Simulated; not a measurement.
## ThOs2 in the MoSi2-type structure

Computed with an electronic-structure code (plane waves, PAW, 420 eV cutoff): PBEsol, scalar-relativistic, no spin polarisation, 12×12×12 k-mesh, Gaussian smearing of 0.05 eV. The datasets are the program's generated set soft_2.

```xyz
3
Lattice="-1.7476 1.7476 4.9031 1.7476 -1.7476 4.9031 1.7476 1.7476 -4.9031" Properties=species:S:1:pos:R:3 pbc="T T T"
Th    0.0000    0.0000    0.0000
Os    0.0000    0.0000    2.8274
Os    0.0000    0.0000    6.9789
```

The start was a prototype's sites filled with these elements. The Crystallography Open Database lists the compound in space group Fd-3m, so this is a trial structure.

The cell above was scaled in volume, and shape and atoms were relaxed at each volume within its symmetry. Energies are counted from the cell above.

Cell and atoms are those of this level's equilibrium.

```csv
V (Å³/atom),ΔE (meV/atom),P (GPa)
19.17,13.5,4.9
19.57,4.1,3.2
19.97,0.0,0.0
20.37,3.8,-3.0
20.77,15.0,-6.0
```

(1) Can a bulk modulus be trusted from these points?

Answer:

(1) No. The energies are smooth (scatter 0.15 meV/atom), but the fit's B0′ of -8.0 is out of the usual range: the curve is too flat or too lopsided over this range, or mesh noise enters, and a third-order form can't fix it.

No spin–orbit coupling, a notable omission for heavy elements. The run is a metal.

Wall times with 3 atoms in the input, where recorded: PBEsol single point, 16 s; PBEsol fixed-volume relaxation (4 runs), 16 to 43 s each. They ran on 4 threads (processor not recorded). This isn't a like-for-like benchmark. The program was a development build.
